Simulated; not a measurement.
LiF in space group P6_3/mmc (No. 194; Li on 2c, F on 2d) under volume change, r²SCAN+D4 (plane waves, PAW), shape and atoms relaxed at each volume.

```tsv
V (Å³/atom)	E − E(relaxed) (meV/atom)	P (GPa)	gap on the k-mesh (eV)
8.423	17.7	7.40	9.10
8.701	7.5	4.54	8.91
8.979	1.8	2.09	8.73
9.257	0.0	0.00	8.57
9.534	1.6	-1.78	8.41
9.812	6.0	-3.31	8.26
10.090	12.9	-4.62	8.11
```

Problem. What does a third-order Birch–Murnaghan fit give for V₀, B₀ and B′?

Solution. V₀ = 9.26 Å³/atom, B₀ = 64.3 GPa, B′ = 4.2.

Problem. How does the gap respond to pressure near equilibrium?

Solution. dE_g/d ln V ≈ -5.5 eV, so dE_g/dP = −(dE_g/d ln V)/B₀ ≈ 85 meV/GPa (for the gap sampled on this mesh).

The start of the workflow was typed in or built on a structure type; neither database checked (COD, Materials Project) lists it. It is not the phase usual at ambient conditions (space group No. 225). Symmetry was held in the r²SCAN+D4 relaxation; whether a distortion lowers the energy is not shown. The volume moved by -42 % from the start of the relaxation.

Potentials: the later of the program's two PAW sets.
